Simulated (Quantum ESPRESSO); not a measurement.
# How field gradients follow strain in SnF3 (Fm-3m)

```
CELL_PARAMETERS angstrom
      0.00000     4.34898     4.34898
      4.34898     0.00000     4.34898
      4.34898     4.34898     0.00000
ATOMIC_POSITIONS crystal
  Sn 0.50000 0.50000 0.50000
  Sn 0.00000 0.00000 0.00000
  F  0.72936 0.27064 0.72936
  F  0.27064 0.72936 0.27064
  F  0.72936 0.27064 0.27064
  F  0.27064 0.72936 0.72936
  F  0.72936 0.72936 0.27064
  F  0.27064 0.27064 0.72936
```
The cell was made here from a computed Materials Project entry: atoms relaxed in the unchanged cell (PBE without dispersion, pw.x of a modified build of Quantum ESPRESSO, symmetry kept). The parent is SnF3 in Fm-3m; whether this form has been observed was not checked. Stability against distortions was not tested.

The last row's change in full: strained by +2 % along the cube axis and by -1 % across it, atoms relaxed (PBE, pw.x of Quantum ESPRESSO); the other rows go along the same path.

Method: field gradients by a PBE PAW density (pw.x of Quantum ESPRESSO, JTH datasets) with the all-electron reconstruction of Petrilli and co-workers, 22.5 Ha, k-mesh 5×5×5 through Γ. Values are those of the named site's first atom. Cores are frozen. Against all-electron runs on small test molecules, this scheme's |Vzz| missed by −6 to +4 % (−29 % in KF) on F. Sn had no test against all-electron runs. Spin–orbit coupling is left out, a limit on Sn.

```
axial strain (%)  Vzz Sn1 (a.u.)  Vzz Sn2 (a.u.)  Vzz F1 (a.u.)  Vzz F2 (a.u.)
----------------  --------------  --------------  -------------  -------------
-2                        -0.074          -0.389          1.533          1.497
0                          0.000           0.000          1.524          1.524
+2                         0.027           0.375          1.508          1.544
```

As single numbers, gradients under 0.02 a.u. lie near what cutoff and mesh leave (some 0.003 a.u. in our sweeps); these rows share cutoff and mesh counts, so their differences are steadier.
